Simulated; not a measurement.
CoCl2 (R-3m), relaxed and computed with several functionals (plane waves, PAW).

```json
[
 {"functional": "r²SCAN+D4", "a (Å)": "?", "c (Å)": "?", "V (Å³/atom)": "?", "gap (eV)": "?", "ΔH_f (eV/atom)": "?", "spin order and moments (μB)": "?"},
 {"functional": "PBEsol", "a (Å)": "3.429", "c (Å)": "18.559", "V (Å³/atom)": "20.99", "gap (eV)": "none", "ΔH_f (eV/atom)": "-0.52", "spin order and moments (μB)": "ferromagnetic; net 1.00 per atom; largest site about 2.4"},
 {"functional": "r²SCAN", "a (Å)": "3.549", "c (Å)": "17.958", "V (Å³/atom)": "21.76", "gap (eV)": "1.55", "ΔH_f (eV/atom)": "-0.95", "spin order and moments (μB)": "ferromagnetic; net 1.00 per atom; largest site about 2.6"}
]
```

Task: Complete the blanks.

Result: 
- r²SCAN+D4, a (Å): 3.535
- r²SCAN+D4, c (Å): 17.353
- r²SCAN+D4, V (Å³/atom): 20.86
- r²SCAN+D4, gap (eV): 1.53
- r²SCAN+D4, ΔH_f (eV/atom): -0.94
- r²SCAN+D4, spin order and moments (μB): ferromagnetic; net 1.00 per atom; largest site about 2.6

Spin orders computed, not proven ground states: CoCl2, R-3m (Co on 3a, Cl on 6c) with r²SCAN+D4 ferromagnetic; CoCl2, R-3m (Co on 3a, Cl on 6c) with PBEsol ferromagnetic; CoCl2, R-3m (Co on 3a, Cl on 6c) with r²SCAN ferromagnetic. Standing as an ambient phase not checked: CoCl2, R-3m (Co on 3a, Cl on 6c). Weakly bound layers, chains or molecules computed without a dispersion correction, so cells and soft constants are ill determined: CoCl2, R-3m (Co on 3a, Cl on 6c) with PBEsol; CoCl2, R-3m (Co on 3a, Cl on 6c) with r²SCAN. All cells were relaxed under the symmetry of their starts (and spin orders); stability against distortions was not tested throughout.

Potentials: the later of the program's two PAW sets.

The program is a plane-wave DFT code.

Formation energies count from the lowest solids of the elements computed at the same level, not from gases.
